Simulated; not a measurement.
## PaS in the PtS-type structure

Method: PBE, scalar-relativistic; collinear spin; PAW, 420 eV, Γ-centred 8×8×6 mesh, 0.05 eV Gaussian smearing; PAW files: the program's generated set soft_2.

Space group P4_2/mmc (No. 131). a = 3.867 Å, b = 3.867 Å, c = 7.434 Å, α = 90.00°, β = 90.00°, γ = 90.00°
```tsv
atom	site	symmetry	x	y	z
Pa	2c	mmm.	0.0000	0.5000	0.0000
S	2e	-4m2	0.0000	0.0000	0.2500
```

This is a trial structure: such lanthanide and actinide compounds mostly take the rock-salt structure.

Magnetic state: ferromagnetic, site spin moments Pa 0.92 μB.

The cell above was scaled in volume, and shape and atoms were relaxed at each volume within its symmetry. Energies are counted from the cell above.

| V (Å³/atom) | ΔE (meV/atom) | P (GPa) | largest moment (μB) |
| --- | --- | --- | --- |
| 26.69 | 2.1 | -0.99 | 0.12 |
| 27.24 | 1.5 | 0.87 | 0.90 |
| 27.80 | 0.0 | -0.03 | 0.92 |
| 28.35 | 1.8 | -0.93 | 0.95 |
| 28.91 | 6.1 | -1.64 | 0.99 |

(1) Can a bulk modulus be trusted from these points?

Answer:

(1) No. The site moments jump between neighbouring points, so the points belong to different magnetic states and not to one curve.

The moment grows with the volume: wider spacing narrows the bands, and exchange then polarises them more fully.

For elements this heavy, spin–orbit coupling would shift levels and gaps; it isn't included here. The run wasn't fully tested for a lower electronic state. Site moments are of spin, integrated over atomic spheres. The run is a metal.

Cost: 5 of the runs behind this (inputs of 4 atoms) took 2.2 to 3.3 min of wall time each (median 2.5 min), on 2 threads (processor not recorded). The program was a development build.
